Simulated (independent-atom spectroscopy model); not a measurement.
Co₂₁Sn₂B₆: X-ray fluorescence

Material: Co₂₁Sn₂B₆, density 8.651 g/cm³ (from a DFT-relaxed cell). Calculated with the Sherman equation for a thick sample under monochromatic light: primary fluorescence only, ideal detector. Only a fixed set of main lines is modelled (Kα, Kβ; from Sc Lℓ, Lη, Lα, Lβ1-4,6,15, Lγ1-3; from Gd Mα and Mβ, which are rough), and Siegbahn partners within 80 eV are merged at their weighted mean. Lines under 1 keV or 0.3 % are left out.

Conditions: 17.479 keV photons, incidence 60°, take-off 40° from the surface.

```csv
energy (keV),assignment,relative intensity,depth (μm)
3.443,"Sn Lα1,2",0.37,1.7
6.925,"Co Kα1,2",100.0,5.5
7.649,"Co Kβ1,3",16.6,6.8
```

The depth is the 1/e sampling depth of each line in this geometry.

No peak is listed for B: its lines are not excited, lie outside the range or fall under the cut.
